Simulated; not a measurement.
The relaxed structure here is a generated cell of SnSe: the first start was made by placing the elements on the sites of a structure type, and the end was not matched to a known phase here, so it may be hypothetical. Known forms of SnSe include space group No. 62.

The end point of a relaxation of SnSe. Computed with PBE (plane waves to 420 eV, PAW, scalar-relativistic).

```xyz
8
Lattice="3.7498 0.0000 0.0000 0.0000 7.8376 0.0000 0.0000 0.0000 8.7147" Properties=species:S:1:pos:R:3 pbc="T T T"
Sn     1.8749     0.0000     5.8665
Sn     1.8749     0.0000     2.8481
Sn     0.0000     3.9188     0.0000
Sn     0.0000     3.9188     4.3573
Se     0.0000     1.8868     6.5568
Se     0.0000     1.8868     2.1579
Se     0.0000     5.9508     6.5568
Se     0.0000     5.9508     2.1579
```

**Question.** Determine the symmetry and give the standard cell with its independent sites.

**Answer.** Space group Pmmm (No. 47); a = 3.7498 Å, b = 7.8376 Å, c = 8.7147 Å, α = β = γ = 90.00°

| atom | site | symmetry | x | y | z |
|---|---|---|---|---|---|
| Sn | 2s | mm2 | 0.5000 | 0.0000 | 0.3268 |
| Sn | 1e | mmm | 0.0000 | 0.5000 | 0.0000 |
| Sn | 1g | mmm | 0.0000 | 0.5000 | 0.5000 |
| Se | 4u | m.. | 0.0000 | 0.2407 | 0.2476 |

**Question.** Give the shortest distances between elements (the closest pairs, up to four, under 3.6 Å).

**Answer.** Se–Sn 2.75 Å; Sn–Sn 3.02 Å.

Volume per atom: 32.01 Å³
Density: 5.13 g/cm³
Band gap: no gap (metallic)
Density of states at the Fermi level: about 0.34 states/eV/atom (0.05 eV Fermi–Dirac broadening, 12×6×6 k-mesh)

No spin polarisation in the result.

The run could not lose the symmetry of its start: the end is stationary, and may be a saddle point rather than a minimum.

It was reached from a disturbed copy of a P4₂/mmc (No. 131) cell, against which it lies -0.11 eV/atom.
